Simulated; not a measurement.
# TaGa₃: stiffness from a series of strains

```yaml
crystal:
  lattice:
    - [-1.89800, 1.89800, 4.35200]
    - [1.89800, -1.89800, 4.35200]
    - [1.89800, 1.89800, -4.35200]
  atoms:
    - { symbol: Ta, position: [0.00000, 0.00000, 0.00000] }
    - { symbol: Ga, position: [0.75000, 0.25000, 0.50000] }
    - { symbol: Ga, position: [0.25000, 0.75000, 0.50000] }
    - { symbol: Ga, position: [0.50000, 0.50000, 0.00000] }
```

Atoms are numbered in the order listed.

The cell is COD entry 1522718, as deposited and not checked against the literature; nothing was relaxed.

No spin–orbit coupling, which matters for the heavy atoms here.

Computed with DFT, PBEsol, all-electron LAPW, scalar-relativistic.

The runs use a Γ-centred 14×14×14 k mesh, Fermi–Dirac smearing of 0.05 eV, basis error target 1 meV/atom, no spin polarisation.

The strain is applied along the Cartesian axes of the cell as listed (the other components stay zero). Fractional coordinates are held (clamped ions).

σ is the change of stress from the unstrained cell, whose pressure is -2.42 GPa (positive in compression); in σ tension is positive, so slopes are stress–strain coefficients at that pressure. In a metal the k mesh adds noise.

Only quantities that a quadratic follows smoothly over the whole series are listed; rougher ones are left out.

```csv
εzz,σzz (GPa),σxx (GPa)
-0.0200,-5.39,-1.34
-0.0100,-2.59,-0.64
0.0000,0.00,0.00
0.0200,4.58,1.09
```

Problem. Fit the series and read off the stiffness at zero strain.

Solution. Least-squares fits y = p0 + p1 x + p2 x² to the rows give σzz (GPa): p1 = 249, p2 = -1000; σxx (GPa): p1 = 60.8, p2 = -310. So C33 = 249 GPa and C13 = 61 GPa, for these axes.

Problem. One run, at εzz = 0.0100, is withheld. Predict its row.

Solution. The fits give 2.39, 0.58; the run gave 2.38, 0.57.

Cost: 5 timed runs behind this (inputs of 4 atoms) needed 6 to 6.8 min of wall time each (median 6.3 min), on one thread of Arm Neoverse V2. Launch command: `dft run input.yaml --threads 1 --pin off --max-ram 4096MiB --backend cpu --events-out ev --progress --plain --runs-dir out`. The hosts were shared, and the program was a development build.
